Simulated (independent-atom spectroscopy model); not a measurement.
## SrLaMnFeO₆: ion backscattering

Material: SrLaMnFeO₆, density 6.013 g/cm³ (from a DFT-relaxed cell). Calculated for a thin film: kinematic factor at the mean atomic weight, Rutherford cross section in the laboratory frame with L'Ecuyer screening, area = atoms × cross section. Energy loss, isotope splitting and nuclear resonances are left out, resolution is ideal, and atoms about as light as the ion give no peak.

Conditions: 1.5 MeV ⁴He ions, scattering angle 120°.

| energy (keV) | assignment | relative intensity | kinematic factor | cross section (b/sr) |
| --- | --- | --- | --- | --- |
| 695 | O | 11.1 | 0.4635 | 0.243 |
| 1205 | Mn | 19.3 | 0.8033 | 2.53 |
| 1209 | Fe | 20.9 | 0.8062 | 2.74 |
| 1308 | Sr | 44.7 | 0.8718 | 5.85 |
| 1376 | La | 100.0 | 0.9172 | 13.1 |

Task: How do the shares of the listed intensity compare with the atomic fractions?

Result: La: 51.0 % of the intensity, 10.0 % of the atoms; Sr: 22.8 % of the intensity, 10.0 % of the atoms; Fe: 10.7 % of the intensity, 10.0 % of the atoms; Mn: 9.9 % of the intensity, 10.0 % of the atoms; O: 5.7 % of the intensity, 60.0 % of the atoms. The Rutherford cross section grows roughly as Z².
